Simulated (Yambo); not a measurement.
Yambo run on Cs₂NaAlH₆ (space group Fm-3m, No. 225). The wavefunctions come from this Quantum ESPRESSO step (PBEsol, PseudoDojo standard norm-conserving files, scalar-relativistic):

```
&CONTROL
  calculation = 'nscf'
  pseudo_dir = './pseudo'
  outdir = './out'
/
&SYSTEM
  ibrav = 0
  nat = 10
  ntyp = 4
  ecutwfc = 88.0
  ecutrho = 352.0
  occupations = 'fixed'
  force_symmorphic = .true.
  nbnd = 286
/
&ELECTRONS
  conv_thr = 1e-08
  diago_full_acc = .true.
  diago_thr_init = 1e-08
/
ATOMIC_SPECIES
H 1.0080 H.upf
Na 22.9898 Na.upf
Al 26.9815 Al.upf
Cs 132.9055 Cs.upf
CELL_PARAMETERS angstrom
  0.000000000000   4.312960000000   4.312960000000
  4.312960000000   0.000000000000   4.312960000000
  4.312960000000   4.312960000000   0.000000000000
ATOMIC_POSITIONS crystal
H   0.208760000000   0.791240000000   0.791240000000
H   0.791240000000   0.208760000000   0.208760000000
H   0.791240000000   0.208760000000   0.791240000000
H   0.208760000000   0.791240000000   0.208760000000
H   0.791240000000   0.791240000000   0.208760000000
H   0.208760000000   0.208760000000   0.791240000000
Na   0.500000000000   0.500000000000   0.500000000000
Al   0.000000000000   0.000000000000   0.000000000000
Cs   0.250000000000   0.250000000000   0.250000000000
Cs   0.750000000000   0.750000000000   0.750000000000
K_POINTS automatic
2 2 2 0 0 0
```

Yambo input:

```
rim_cut
gw0
dyson
el_el_corr
HF_and_locXC
ppa
em1d
RandQpts= 1000000
RandGvec= 1 Ry
EXXRLvcs= 88 Ry
VXCRLvcs= 352 Ry
Chimod= "HARTREE"
% BndsRnXp
 2 | 285 |
%
NGsBlkXp= 8 Ry
% LongDrXp
 1.0 | 1.0 | 1.0 |
%
PPAPntXp= 27.2114 eV
% GbndRnge
 1 | 285 |
%
GTermKind= "BG"
DysSolver= "n"
ExtendOut
% QPkrange
 1 | 1 | 18 | 19 |
 2 | 2 | 18 | 19 |
 3 | 3 | 18 | 19 |
%
```

k points by index: 1 = Γ, 2 = L, 3 = X.

The o-*.qp file then holds:

```
#    K-point    Band    Eo [eV]    E [eV]    E-Eo [eV]    Vxc [eV]    Vnlxc [eV]    Sc|Eo [eV]    Sc|E [eV]    dSc/dw|Eo [eV]    Re(Z)    Im(Z)
#
    1    18    -0.446466    -1.786346    -1.339879    -10.35659    -13.59123    1.552135    1.894765    -6.957760    0.796370    -0.001546
    1    19    1.950834    2.465316    0.514482    -7.820707    -3.887126    -3.316458    -3.419099    -5.427467    0.833709    -0.001298
    2    18    -0.425170    -1.786239    -1.361069    -10.58093    -13.88683    1.596231    1.944835    -6.968834    0.796112    -0.001577
    2    19    3.318106    3.863669    0.545563    -8.054451    -3.936017    -3.462769    -3.572871    -5.490342    0.832106    -0.001303
    3    18    0.000000    -1.377776    -1.377776    -10.83181    -14.19511    1.628576    1.985528    -7.049192    0.794245    -0.001558
    3    19    3.577988    4.160359    0.582370    -7.790132    -3.512552    -3.580429    -3.695210    -5.361762    0.835391    -0.001451
```
(The two width columns are left out.) Convergence of these settings isn't established.

Geometry of the Materials Project entry, not relaxed at this level.

The structure is a Materials Project entry; no match was found in the copy of COD used, and its stability was not checked.
